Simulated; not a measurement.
Relaxation of a generated cell, Si built in the AFLOW prototype A_hP6_194_h (as in C); 6 atoms in the cell, which starts as P6₃/mmc (No. 194), hP6; a = 5.7023 Å, b = 5.7023 Å, c = 3.2440 Å, α = 90.00°, β = 90.00°, γ = 120.00°. These are r2SCAN (plane waves to 500 eV, PAW, scalar-relativistic) values and carry that method's errors. Γ-centred k-mesh 5×5×7 on the run's cell (coarser than for final values), Fermi–Dirac smearing 0.05 eV. This is the first round of the run.

The optimiser's lines from the output (shortened; P is positive under compression):

```
relax step   1: F+E_penalty+E_count = -3816.54164279 eV  Δ(F+E_penalty+E_count) = +0.000e0 eV  max|allowed force component| = 2.709e0 eV/Å  Δτ_max = 0.0000 Å  P = +116.056 GPa  Ω = 91.350 Å³  (7 SCF iters, dr2 threshold 1.00e-7 eV, accepted)
relax step   2: F+E_penalty+E_count = -3823.20747285 eV  Δ(F+E_penalty+E_count) = -6.666e0 eV  max|allowed force component| = 1.231e0 eV/Å  Δτ_max = 0.0139 Å  P = +73.501 GPa  Ω = 102.184 Å³  (8 SCF iters, dr2 threshold 6.00e-7 eV, accepted)
relax step   3: F+E_penalty+E_count = -3827.55653594 eV  Δ(F+E_penalty+E_count) = -4.349e0 eV  max|allowed force component| = 4.360e-1 eV/Å  Δτ_max = 0.0110 Å  P = +44.297 GPa  Ω = 113.607 Å³  (6 SCF iters, dr2 threshold 6.00e-7 eV, accepted)
relax step   4: F+E_penalty+E_count = -3830.32360979 eV  Δ(F+E_penalty+E_count) = -2.767e0 eV  max|allowed force component| = 7.021e-2 eV/Å  Δτ_max = 0.0062 Å  P = +23.055 GPa  Ω = 126.666 Å³  (7 SCF iters, dr2 threshold 6.00e-7 eV, accepted)
relax step   5: F+E_penalty+E_count = -3831.80702207 eV  Δ(F+E_penalty+E_count) = -1.483e0 eV  max|allowed force component| = 2.369e-1 eV/Å  Δτ_max = 0.0104 Å  P = +8.328 GPa  Ω = 142.746 Å³  (8 SCF iters, dr2 threshold 6.00e-7 eV, accepted)
relax step   6: F+E_penalty+E_count = -3832.19500143 eV  Δ(F+E_penalty+E_count) = -3.880e-1 eV  max|allowed force component| = 6.147e-2 eV/Å  Δτ_max = 0.0280 Å  P = +1.616 GPa  Ω = 156.333 Å³  (7 SCF iters, dr2 threshold 6.00e-7 eV, accepted)
relax step   7: F+E_penalty+E_count = -3832.21170124 eV  Δ(F+E_penalty+E_count) = -1.670e-2 eV  max|allowed force component| = 2.033e-2 eV/Å  Δτ_max = 0.0016 Å  P = -0.115 GPa  Ω = 159.888 Å³  (6 SCF iters, dr2 threshold 6.00e-7 eV, accepted)
relax step   8: F+E_penalty+E_count = -3832.21201512 eV  Δ(F+E_penalty+E_count) = -3.139e-4 eV  max|allowed force component| = 3.125e-3 eV/Å  Δτ_max = 0.0017 Å  P = -0.003 GPa  Ω = 159.830 Å³  (4 SCF iters, dr2 threshold 1.72e-7 eV, accepted)
relax step   9: F+E_penalty+E_count = -3832.21205567 eV  Δ(F+E_penalty+E_count) = -4.055e-5 eV  max|allowed force component| = 7.118e-5 eV/Å  Δτ_max = 0.0004 Å  P = -0.000 GPa  Ω = 159.773 Å³  (4 SCF iters, dr2 threshold 6.72e-9 eV, accepted)
relax step  10: F+E_penalty+E_count = -3832.22199840 eV  Δ(F+E_penalty+E_count) = -9.943e-3 eV  max|allowed force component| = 2.039e-5 eV/Å  Δτ_max = 0.0000 Å  P = +0.065 GPa  Ω = 159.773 Å³  stress off target by 6.62e-2 GPa  SCF on the basis re-selected at this cell (its energy is not comparable with the rows above)  (6 SCF iters)
relax step  11: F+E_penalty+E_count = -3832.22201814 eV  Δ(F+E_penalty+E_count) = -1.974e-5 eV  max|allowed force component| = 6.699e-5 eV/Å  Δτ_max = 0.0002 Å  P = +0.001 GPa  Ω = 159.943 Å³  (5 SCF iters, dr2 threshold 1.09e-8 eV, accepted)
relax step  12: F+E_penalty+E_count = -3832.22203047 eV  Δ(F+E_penalty+E_count) = -1.234e-5 eV  max|allowed force component| = 7.100e-5 eV/Å  Δτ_max = 0.0000 Å  P = +0.001 GPa  Ω = 159.943 Å³  stress off target by 7.65e-4 GPa  SCF on the basis re-selected at this cell (its energy is not comparable with the rows above)  (5 SCF iters)
```

From the first to the last row the energy changes by -2.61 eV/atom and the volume by +75.1 %. The last row is marked as not comparable with the walk above it, whose basis was carried along; it does compare with step 1, since both stand on a basis selected at the nominal cutoff for their own cell.

Later rounds, restarted from the end of this one on a renewed k-mesh, logged 7 more steps and released under 0.01 eV/atom more. The final structure after all rounds: P6₃/mmc (No. 194), hP6, AFLOW prototype A_hP6_194_h (as in C); a = b = 6.884 Å, c = 3.898 Å, α = β = 90.00°, γ = 120.00°. Between re-selections the logged energies stand on a plane-wave basis carried along with the cell. No spin polarisation in the result.

The run could not lose the symmetry of its start: the end is stationary, and may be a saddle point rather than a minimum.

The relaxed structure here is a generated cell of Si: the first start was made by placing the elements on the sites of a structure type, and the end was not matched to a known phase here, so it may be hypothetical. Known forms of Si include space group No. 227.
